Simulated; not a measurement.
hypothetical SnO2 (space group P4_2/nmc)

```
SnO2
1.0
    3.59271     0.00000     0.00000
    0.00000     3.59271     0.00000
    0.00000     0.00000     5.53234
Sn O
2 4
Cartesian
  0.00000   0.00000   0.00000
  1.79635   1.79635   2.76617
  0.00000   1.79635   0.97825
  0.00000   1.79635   3.74441
  1.79635   0.00000   1.78792
  1.79635   0.00000   4.55409
```

The volume is varied about the relaxed value V₀ at fixed cell shape. The atoms relax within the cell's symmetry.

All values below come from PBE (plane waves to 420 eV, PAW, scalar-relativistic). k mesh 9×9×6 (Γ-centred), Fermi-Dirac smearing 0.05 eV. Stress and pressure are positive under compression. SnO2 was placed on the given prototype; in this space group it isn't among the measured cells at hand, so it is a hypothetical phase, unless it forms under other conditions; the measured ambient cells at hand have space group No. 136. SnO2 was relaxed with its symmetry unable to fall.

At one point of the scan the stress tensor (GPa) is:

```
   17.9      0.0      0.0
    0.0     17.9      0.0
    0.0      0.0     10.6
```

Which point is it?
A) V/V₀ = 0.920
B) V/V₀ = 0.840
C) V/V₀ = 0.880
D) V/V₀ = 0.960

A, V/V₀ = 0.920

(A scan under strain: stresses follow from slopes of the energy per volume, elastic moduli from its curvatures.)
